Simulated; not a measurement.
LaCuO2 in space group R-3m (No. 166; La on 3b, Cu on 3a, O on 6c), the unnamed program at the PBE level (PAW). The conduction-band minimum lies at L, with 3 equivalent valleys. Second derivatives d²E/dk² of the lowest band at one valley (eV·Å²), along Cartesian directions:

```csv
direction,d²E/dk²
[100],4.593
[010],17.58
[001],6.347
[110],11.09
[101],5.471
[011],9.366
```

Question: Find the principal effective masses, the density-of-states mass and the conductivity mass.

Answer: Off-diagonal terms follow from H_xy = H[110] − (H_xx + H_yy)/2, and m*/mₑ = 7.620 eV·Å² over each eigenvalue: 0.42, 1.3, 1.7. One valley's DOS mass (m₁m₂m₃)^(1/3) = 0.97, conductivity mass 3/(Σ 1/mᵢ) = 0.80 mₑ.

Question: What effective density of states Nc follows at 300 K for parabolic valleys?

Answer: Nc = 2.509e19 × 3 × (0.97)^(3/2) ≈ 7.2e19 cm⁻³.

The workflow started from a Materials Project entry (that database holds measured and hypothetical structures alike); the Crystallography Open Database files this formula in space group No. 166, but the cells were not matched. Its standing as an ambient phase is unchecked. Symmetry was held in the PBE relaxation; its stability against distortions is not shown here. The run is not spin-polarised. No Hubbard U is applied. Spin–orbit coupling is left out wherever it is not named.

Potentials: the later of the program's two PAW sets.

Edges and masses are those of Kohn–Sham bands, whose gap is no quasiparticle gap.
